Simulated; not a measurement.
CdTe (zinc blende, space group No. 216) under volume change, PBE in a plane-wave PAW code, scaled uniformly.

```tsv
V (Å³/atom)	E − E(relaxed) (meV/atom)	P (GPa)	gap on the k-mesh (eV)
32.975	38.7	4.16	0.87
34.062	16.2	2.53	0.77
35.149	3.8	1.15	0.67
36.236	0.0	0.00	0.58
37.323	3.4	-0.97	0.50
38.410	12.7	-1.78	0.42
39.497	27.2	-2.46	0.34
```

Q: What does a third-order Birch–Murnaghan fit give for V₀, B₀ and B′?

A: V₀ = 36.24 Å³/atom, B₀ = 35.1 GPa, B′ = 4.8.

Q: How does the gap respond to pressure near equilibrium?

A: dE_g/d ln V ≈ -2.9 eV, so dE_g/dP = −(dE_g/d ln V)/B₀ ≈ 83 meV/GPa (for the gap sampled on this mesh).

Space group F-43m (zinc blende). The PBE relaxation kept the symmetry of its start; of distortions, only those at the zone centre were tested. Scalar-relativistic: spin–orbit coupling is off unless named, which matters more the heavier the elements.

Potentials: the later of the program's two PAW sets.
